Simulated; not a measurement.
The relaxed structure here is a generated cell of W: the first start was made by a random draw of sites in a space group, and the end was not matched to a known phase here, so it may be hypothetical. Known forms of W include space group No. 229.

One stationary structure of W. Space group I-43m (No. 217). Level of theory: r2SCAN (plane waves to 500 eV, PAW, scalar-relativistic).

Space group I-43m (No. 217); a = 5.178 Å, b = 5.178 Å, c = 5.178 Å, α = 90.00°, β = 90.00°, γ = 90.00°

| atom | site | symmetry | x | y | z |
|---|---|---|---|---|---|
| W | 8c | .3m | 0.2082 | 0.2082 | 0.2082 |
(The calculation used a cell of 4 atoms; values per cell refer to that cell.)

For W, the volume per atom is 17.36 Å³, the band gap is no gap (metallic) and the density of states at the Fermi level is about 0.57 states/eV/atom (0.05 eV Fermi–Dirac broadening, 13×13×13 k-mesh). The shortest distances comes out as W–W 2.66 Å and the k-mesh is 13×13×13.

No spin polarisation in the result.

The run could not lose the symmetry of its start, so the end can be a saddle point.
